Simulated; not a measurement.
MoN:
```cif
data_MoN
_chemical_formula_sum 'Mo1 N1'
_space_group_name_H-M_alt 'P-6m2'
_space_group_IT_number 187
_space_group_name_Hall 'P -6 2'
_cell_length_a 2.87129
_cell_length_b 2.87129
_cell_length_c 2.85103
_cell_angle_alpha 90.000
_cell_angle_beta 90.000
_cell_angle_gamma 120.000
loop_
_atom_site_label
_atom_site_type_symbol
_atom_site_symmetry_multiplicity
_atom_site_Wyckoff_symbol
_atom_site_fract_x
_atom_site_fract_y
_atom_site_fract_z
_atom_site_occupancy
Mo1 Mo 1 a 0.00000 0.00000 0.00000 1
N1 N 1 f 0.66667 0.33333 0.50000 1
```

Relaxed at zero pressure with plane-wave PAW PBE.

Problem. The volume is raised by 6 % and shape and atoms relax at that volume. What pressure results, and how do the axes share the change?

Solution. -17.6 GPa; a 2.2 %, b 2.2 %, c 1.5 %; the energy rises by 35 meV/atom.

Problem. Give the new structure.

Solution. 
Space group P-6m2 (No. 187); a = b = 2.935 Å, c = 2.893 Å, α = β = 90.00°, γ = 120.00°

| atom | site | symmetry | x | y | z |
|---|---|---|---|---|---|
| Mo | 1a | -6m2 | 0.0000 | 0.0000 | 0.0000 |
| N | 1f | -6m2 | 0.6667 | 0.3333 | 0.5000 |

The phase is kept; no other phase was compared at this pressure.

The cell is a constructed one: a structure type filled with these elements; the Crystallography Open Database copy checked does not list it. COD files the formula under space group No. 186, so this cell is another polymorph or a model. Its standing as an ambient phase is unchecked. The PBE relaxation kept the symmetry of its start; its stability against distortions is not shown here. No spin polarisation was allowed. The volume moved by 18 % from the start of the relaxation.

Potentials: the later of the program's two PAW sets.
